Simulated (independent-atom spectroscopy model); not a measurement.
**Angle-resolved photoemission from 6 nm C on InP**

Model calculation of the angle-resolved photoelectron peak ratio of a uniform film on a substrate, with effective attenuation lengths from TPP-2M inelastic mean free paths (nominal band gaps) corrected for elastic scattering by the single-scattering albedo, Dirac-Hartree-Slater cross sections, magic-angle geometry in the dipole approximation. Angles are from the surface normal. Film C (2.07 g/cm³) on InP (4.81 g/cm³), photon energy 1486.7 eV, peaks C 1s (film) and In 3d5/2 (substrate).

Attenuation lengths: 2.89 nm for the film peak in the film, 2.56 nm for the substrate peak in the film and 1.98 nm in the substrate.

The ratio is R = R∞·[1 − exp(−d/(L_f cos θ))]/exp(−d/(L_s cos θ)), with L_f and L_s the first two lengths and R∞ = 0.5773 the ratio of the bulk signals, which holds the third.

```
emission angle (°)  film/substrate ratio
                 0                  5.25
                10                  5.46
                20                  6.21
                30                  7.83
                40                  11.4
                45                  15.0
                50                  21.2
                55                  33.3
```
